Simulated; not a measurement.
RaSe (rocksalt structure)

Level of theory: DFT, r²SCAN, scalar-relativistic, no spin polarisation; plane waves to 600 eV with PAW datasets, Γ-centred 6×6×6 mesh, 0.05 eV Gaussian smearing. The datasets are the program's generated set soft_2.

```xyz
2
Lattice="0.0000 3.4240 3.4240 3.4240 0.0000 3.4240 3.4240 3.4240 0.0000" Properties=species:S:1:pos:R:3 pbc="T T T"
Ra    3.4240    3.4240    3.4240
Se    0.0000    0.0000    0.0000
```

The start was a prototype's sites filled with these elements, not a measured cell.

The cell is relaxed to zero pressure at this level.

Elastic constants come from the stress of slightly strained cells with relaxed atoms, in GPa, Voigt order xx, yy, zz, yz, xz, xy in the Cartesian frame of the vectors above.

```
81.4 12.8 12.8  0.0  0.0  0.0
12.8 81.4 12.8  0.0  0.0  0.0
12.8 12.8 81.4  0.0  0.0  0.0
 0.0  0.0  0.0 14.1  0.0  0.0
 0.0  0.0  0.0  0.0 14.1  0.0
 0.0  0.0  0.0  0.0  0.0 14.1
```

Work out the Voigt, Reuss and Hill moduli.

Voigt: K = (C11 + C22 + C33 + 2(C12 + C13 + C23))/9 = 36 GPa, G = (C11 + C22 + C33 − C12 − C13 − C23 + 3(C44 + C55 + C66))/15 = 22 GPa. Reuss, from the compliances S = C⁻¹: K = 36 GPa, G = 18.4 GPa. Hill means: K = 36 GPa, G = 20 GPa.

And Young's modulus, Poisson's ratio, Pugh's ratio and the anisotropy?

E = 9KG/(3K + G) = 51 GPa, ν = (3K − 2G)/(6K + 2G) = 0.26, K/G = 1.76 (over the 1.75 that Pugh's rule, made for metals, takes as the line between brittle and ductile), universal anisotropy index 5G_V/G_R + K_V/K_R − 6 = 1.0. The eigenvalues of C are 14.1, 14.1, 14.1, 69, 69, 107 GPa, all positive.

What sound velocities and Debye temperature follow for a polycrystal?

With a density of 6.308 g/cm³ (mean mass 152.5 u, 40.14 Å³/atom), K = 35.7 and G = 20.34 GPa from the unrounded constants, v_l = √((K + 4G/3)/ρ) = 3150 m/s and v_t = √(G/ρ) = 1800 m/s. The mean [(1/v_l³ + 2/v_t³)/3]^(−1/3) is 2000 m/s, and θ_D = (ħ/k_B)(6π²/V)^(1/3) v_m ≈ 170 K, with V the volume an atom. This is the low-temperature, elastic estimate.

For a cubic crystal three numbers say it all: C11 = 81.4, C12 = 12.8, C44 = 14.1 GPa. K = (C11 + 2C12)/3 = 35.7 GPa. The two shear moduli are C44 and C′ = (C11 − C12)/2 = 34.3 GPa, so Zener's ratio C44/C′ is 0.41: the crystal is stiffest along ⟨100⟩ and softest along ⟨111⟩. The Cauchy pressure C12 − C44 is -1.3 GPa; pair forces would make it zero if every atom sat on a centre of inversion, as here.

The equation of state, an independent route, gives B0 = 36 GPa, against 36 GPa here.

 Spin–orbit coupling, which matters for such heavy elements, is left out.

Wall-clock times with 2 atoms in the input, where recorded: r2SCAN single point (6 runs), 5.3 to 20 s each; r2SCAN elastic-constant run, 61 s. They ran on 2 threads (processor not recorded). This isn't a like-for-like benchmark. The program was a development build.
